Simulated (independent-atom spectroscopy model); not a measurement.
Simulated ion backscattering from a thin film (Rutherford cross sections with L'Ecuyer screening, mean atomic weights, no energy loss or resonances); ideal resolution, and atoms about as light as the ion give no peak. Conditions: 2.3 MeV ⁴He ions, scattering angle 165°.

Question: Which composition gives this spectrum?

```
energy (keV)  relative intensity
        1308                11.6
        1760               100.0
        2071                58.6
```

In this model the signal per atom, relative to the largest, is 0.0495 for the peak at 1308, 0.190 for the peak at 1760, 1.00 for the peak at 2071.

A. SmCo₉Si₂
B. SmCo₂Si₂
C. SmCo₉Si₄
D. SmCoSi₃

Answer: C. Assignments: 1308 Si, 1760 Co, 2071 Sm. Intensity over signal per atom gives Si 11.6/0.0495 ≈ 230, Co 100.0/0.190 ≈ 530, Sm 58.6/1.00 ≈ 59, in the ratio 4 : 9 : 1.
